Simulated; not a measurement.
Problem. TaS₂ in space group P6_3/mmc (No. 194; Ta on 2d, S on 4e) is relaxed with LDA in a plane-wave PAW code. What lattice parameters of the conventional cell result?

Solution. a = 3.271 Å, c = 12.957 Å.

Problem. Give the free coordinates with the occupied sites.

Solution. In one choice of origin and axes:

```json
[
 {"atom": "Ta", "site": "2d", "symmetry": "-6m2", "x": "0.6667", "y": "0.3333", "z": "0.2500"},
 {"atom": "S", "site": "4e", "symmetry": "3m.", "x": "0.0000", "y": "0.0000", "z": "0.1303"}
]
```

Problem. Is it a metal or does it have a gap at this level?

Solution. No gap at this level.

The first step of the workflow began from a Materials Project structure, measured or hypothetical; the Crystallography Open Database files this formula in space group No. 194, but the cells were not matched. It is not the phase usual at ambient conditions (space group No. 164). Symmetry was held in the LDA relaxation; whether a distortion lowers the energy is not shown. The run is not spin-polarised. A crystal of weakly bound layers computed without a dispersion correction: the cell and the soft elastic constants depend strongly on that. Scalar-relativistic: spin–orbit coupling is off unless named, which matters more the heavier the elements.

Potentials: the later of the program's two PAW sets.
